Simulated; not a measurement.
YN (rock salt)

```xyz
2
Lattice="0.0000 2.4281 2.4281 2.4281 0.0000 2.4281 2.4281 2.4281 0.0000" Properties=species:S:1:pos:R:3 pbc="T T T"
Y      2.4281     2.4281     2.4281
N      0.0000     0.0000     0.0000
```

The atoms are displaced by Q × the pattern below (from a DFPT mode at Γ, largest move 1; Q in Å), at fixed cell. It is one choice among 3 degenerate patterns.

| atom | x | y | z |
|---|---|---|---|
| Y1 | 0.000 | 0.000 | 0.158 |
| N2 | 0.000 | 0.000 | -1.000 |

These are PBEsol (plane waves to 420 eV, PAW, scalar-relativistic) values and carry that method's errors. k mesh 12×12×12 (Γ-centred), Fermi-Dirac smearing 0.05 eV. The energy includes the smearing's −TS. The relaxation of YN began in Pnma and ended in this group. YN is run without spin polarisation. YN was relaxed with its symmetry unable to fall. The zero of ΔE is the undisplaced structure.

The scan covers Q from -0.180 to 0.180 Å in 13 points.

### Question
Which space group does the distorted structure have?

### Answer
I4mm (No. 107), lowered from Fm-3m.

### Question
Is the energy the same for equal positive and negative displacements?

### Answer
Even: the same for both signs.

### Question
What is the energy change at Q = 0.180 Å?

### Answer
66.8 meV/cell.

### Question
What harmonic wavenumber does the curvature at Q = 0 give?

### Answer
180 cm⁻¹.

(For displaced atoms, the force is minus the slope of the energy, and its curvature is a force constant, which sets phonon frequencies.)
